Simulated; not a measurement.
**Property card for Ti2Pd**

Ti2Pd:
```
CELL_PARAMETERS angstrom
     -1.55121     1.55121     4.96485
      1.55121    -1.55121     4.96485
      1.55121     1.55121    -4.96485
ATOMIC_POSITIONS crystal
  Ti 0.66409 0.66409 0.00000
  Ti 0.33591 0.33591 0.00000
  Pd 0.00000 0.00000 0.00000
```

Space group I4/mmm (No. 139), MoSi2 or CaC2 type; conventional cell a = 3.1024 Å, b = 3.1024 Å, c = 9.9297 Å, α = 90.00°, β = 90.00°, γ = 90.00°.

Method: r²SCAN (plane waves, PAW). Structure relaxed to zero pressure with the same functional. Other levels are named where they apply.

**Cell and energy**

```yaml
volume_per_atom: 15.93 Å³
density: 7.02 g/cm³
Formation energy from the elements (no fitted shifts): -0.46 eV/atom
```

**Electronic structure**

```yaml
electronic_character: metallic (no gap)
Density of states at the Fermi level: 0.58 states/eV per atom (mean over ±0.08 eV)
```

The workflow started from a Materials Project entry (that database holds measured and hypothetical structures alike); the Crystallography Open Database files this formula in space group No. 139, but the cells were not matched. Its standing as an ambient phase is unchecked. Symmetry was held in the r²SCAN relaxation; its stability against distortions is not shown here. The run is not spin-polarised. Axis ratios of metals converge slowly with the k-mesh, so a and c are less sure than the volume. The references are the lowest solids computed at this level, not always the standard phases. Spin–orbit coupling is left out wherever it is not named.

Potentials: the later of the program's two PAW sets.
